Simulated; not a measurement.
**Data sheet: SiMo2C (DFT)**

SiMo2C:
```yaml
crystal:
  lattice:
    - [3.10633, 0.00000, 0.00000]
    - [-1.55316, 2.69016, 0.00000]
    - [0.00000, 0.00000, 12.26109]
  atoms:
    - { symbol: Si, position: [0.66667, 0.33333, 0.25000] }
    - { symbol: Si, position: [0.33333, 0.66667, 0.75000] }
    - { symbol: Mo, position: [0.66667, 0.33333, 0.90653] }
    - { symbol: Mo, position: [0.33333, 0.66667, 0.09347] }
    - { symbol: Mo, position: [0.33333, 0.66667, 0.40653] }
    - { symbol: Mo, position: [0.66667, 0.33333, 0.59347] }
    - { symbol: C, position: [0.00000, 0.00000, 0.00000] }
    - { symbol: C, position: [0.00000, 0.00000, 0.50000] }
```

Space group P6_3/mmc (No. 194); conventional cell a = 3.1063 Å, b = 3.1063 Å, c = 12.2611 Å, α = 90.00°, β = 90.00°, γ = 120.00°.

Method: DFT-r²SCAN with PAW potentials. Structure relaxed to zero pressure with the same functional. Other levels are named where they apply.

### Cell and energy

```yaml
volume_per_atom: 12.81 Å³
density: 7.52 g/cm³
Formation energy from the elements (no fitted shifts): -98 meV/atom
```

### Electronic structure

```yaml
electronic_character: metallic (no gap)
Density of states at the Fermi level: 0.60 states/eV per atom (mean over ±0.08 eV)
Gap with spin–orbit coupling: none (metallic)
```

### Mechanics

```yaml
Bulk modulus (Birch–Murnaghan fit): 231 GPa
Pressure derivative B′: 3.7
Elastic constants (relaxed ions, GPa): C11 = 320, C12 = 155, C13 = 211, C33 = 348, C44 = 142
mechanical_stability: stable (all eigenvalues of C positive)
hill_bulk_and_shear_moduli: 236 and 94.1 GPa
Young's modulus: 249 GPa
Poisson's ratio: 0.32
debye_temperature_from_the_elastic_constants: 504 K
```

### Charges

```yaml
bader_charges: Si -0.41, Mo +0.94, C -1.47 e
```

The start of the workflow was typed in or built on a structure type; neither database checked (COD, Materials Project) lists it. Whether it is the stable phase at ambient conditions was not checked. Symmetry was held in the r²SCAN relaxation; its stability against distortions is not shown here. No spin polarisation was allowed. As this level gives no gap, shear constants depend on the k-mesh and smearing (Fermi–Dirac, 0.1 eV here). The references are the lowest solids computed at this level, not always the standard phases. Scalar-relativistic: spin–orbit coupling is off unless named, which matters more the heavier the elements.

Potentials: the earlier of the program's two PAW sets. The files were generated under PBE; for other functionals the program regenerates the frozen cores, and for LDA and PBEsol the local potential too.
